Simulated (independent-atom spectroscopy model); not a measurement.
# La₂Ge₅Rh₃: ion backscattering

Material: La₂Ge₅Rh₃, density 8.362 g/cm³ (from a DFT-relaxed cell). Simulated ion backscattering from a thin film (Rutherford cross sections with L'Ecuyer screening, mean atomic weights, no energy loss or resonances); ideal resolution, and atoms about as light as the ion give no peak.

Conditions: 2 MeV ⁷Li ions, scattering angle 170°.

```csv
energy (keV),assignment,relative intensity,kinematic factor,cross section (b/sr)
1361,Ge,78.4,0.6807,2.95
1525,Rh,93.5,0.7626,5.87
1636,La,100.0,0.8182,9.41
```

Q: How do the shares of the listed intensity compare with the atomic fractions?

A: La: 36.8 % of the intensity, 20.0 % of the atoms; Rh: 34.4 % of the intensity, 30.0 % of the atoms; Ge: 28.8 % of the intensity, 50.0 % of the atoms. The Rutherford cross section grows roughly as Z².
